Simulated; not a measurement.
## One compound in many structure types

A short materials screen. Relaxing one composition in several structure types shows which are competitive, which pressure would favour, and how volume and gap change with structure.

TiSi, WC type, P-6m2 serves as the reference. The reference is the lowest phase computed, which need not be the stable form in nature.

Computed with a plane-wave PAW program. energy: PBE, total energy at 0 K with the change to a 700 eV cutoff added (comparable within one formula alone); volume per atom: PBE, relaxed cell; gap: PBE; bulk modulus: PBE, equation-of-state fit.

The figures follow from the printed values by these rules: ΔE = E − E_ref; ΔV = V − V_ref; temperature scale ΔE/k_B = 11.605 K/meV × ΔE.

```
crystal                          E (eV/atom)  V (Å³/atom)  gap (eV)  B₀ (GPa)  ΔE (meV/atom)  ΔV (Å³/atom)  ΔE/k_B (K)
-------------------------------  -----------  -----------  --------  --------  -------------  ------------  ----------
TiSi, WC type, P-6m2, reference    −1568.222        15.02      0.00       129            0.0          0.00           0
TiSi, rock salt                    −1568.181        16.52      0.00       114           41.0          1.50         480
TiSi, NiAs type                    −1568.118        17.04      0.00         –          104.0          2.02        1200
TiSi, NbAs type, I4₁md             −1568.044        15.62      0.00       109          178.0          0.60        2100
TiSi, CsCl type                    −1568.012        15.09      0.00       126            210          0.07        2400
TiSi, CoSn type, P6/mmm            −1567.932        18.18      0.00       110            290          3.16        3400
```

Model phases, started by placing the elements on a structure type or from a typed cell, with no claim that they are known: TiSi, WC type, P-6m2; TiSi, rock salt; TiSi, NiAs type; TiSi, NbAs type, I4₁md; TiSi, CsCl type; TiSi, CoSn type, P6/mmm. Dynamically unstable, with imaginary phonons beyond 50i cm⁻¹ at the level named: TiSi, CsCl type (LDA). No gap (0.00) means none at this level, which can close a small real gap. Spin–orbit coupling is left out unless named.

Worked for TiSi, CoSn type, P6/mmm:

- ΔE = 1000 × (−1567.932 − (−1568.222)) = 290 meV/atom
- ΔV = 18.18 − 15.02 = 3.16 Å³/atom
- ΔE/k_B: 11.605 × 290 = 3400 K

Ranking by ΔE, lowest first: TiSi, WC type, P-6m2 (0.0 ± 5.0), TiSi, rock salt (41.0 ± 5.0), TiSi, NiAs type (104.0 ± 5.0), TiSi, NbAs type, I4₁md (178.0 ± 5.0), TiSi, CsCl type (210 ± 5.0), TiSi, CoSn type, P6/mmm (290 ± 5.0). The ± follows from allowances picked for this note (energy 0.004 eV/atom, 3 meV/atom on the figure itself), carried to first order and added in quadrature, each row's own inputs moving alone; ≈ joins neighbours closer than their two ± added in quadrature.

Pareto front for low ΔE and low volume per atom: TiSi, WC type, P-6m2 (0.0, 15.02). The reference is on the front.

No row is clearly denser than the reference, so pressure favours none of them.

Vibrational free energy is left out, and phases that were not computed could lie lower. Rows are a sample of the computed phases of this formula. Limits of the draw: a spread of over 30 meV/atom, none over 0.9 eV/atom above the reference, within 8 meV/atom of the lowest or within 3 meV/atom of a neighbour. As a rule kept out of such tables: 4f compounds, open-shell compounds run without a Hubbard term, cells close to a higher symmetry, and runs set to a pressure or over 12 % in volume from the crystal's fullest run. A dash marks a value that is not given here.
